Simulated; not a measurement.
Li₃Sb in space group P6_3/mmc (No. 194; Li on 4f, Li on 2b, Sb on 2c), the unnamed program at the r²SCAN level (PAW), all energies at zero smearing, with the estimated change up to a 700 eV cutoff added, with one set of potentials and settings (totals compare only within such a set). Cell of 8 atoms (6 Li, 2 Sb): -14234.994 eV.

```tsv
element	reference phase	E (eV/atom)
Li	Fm-3m, 1 atoms in the cell	-205.1371
Sb	R-3m, 2 atoms in the cell	-6499.1272
```

Formation energy per atom, worked out: (-14234.994 − 6×(-205.1371) − 2×(-6499.1272))/8 = -0.740 eV/atom (-71 kJ per mol of atoms), at 0 K, without zero-point energy or fitted corrections.

The workflow started from a Materials Project entry (that database holds measured and hypothetical structures alike); the Crystallography Open Database files this formula in space group No. 194, but the cells were not matched. Its standing as an ambient phase is unchecked. The r²SCAN relaxation kept the symmetry of its start; its stability against distortions is not shown here. The references are the lowest solids computed at this level, not always the standard phases. Scalar-relativistic: spin–orbit coupling is off unless named, which matters more the heavier the elements.

Potentials: the later of the program's two PAW sets.
